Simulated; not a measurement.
Rh:
```xyz
1
Lattice="2.5752 0.0000 0.0000 -1.2876 2.2302 0.0000 0.0000 0.0000 26.0000" Properties=species:S:1:pos:R:3 pbc="T T F"
Rh     0.0000     0.0000    13.0000
```
The run is spin-polarised; directions of the spins, atom by atom: ↑.
Free-standing layer in the xy plane with vacuum along z and no interaction between images.

Relaxed with PBE.

### Question
All from PBE in a plane-wave PAW code, unless another level is named. Give the electronic character.

### Answer
metallic.

### Question
What about the work function?

### Answer
5.66 eV.

Space group P6/mmm (flat triangular-type). The layer was typed in or built on a layer type; whether it exists free-standing was not checked. It is flat by the symmetry kept. Symmetry was held in the PBE relaxation; its stability against distortions is not shown here. The final state is ferromagnetic, chosen from 2 collinear starts compared on coarse meshes (ties went to the first, and starts can fall back to one state), not a proven ground state.

Potentials: the later of the program's two PAW sets.
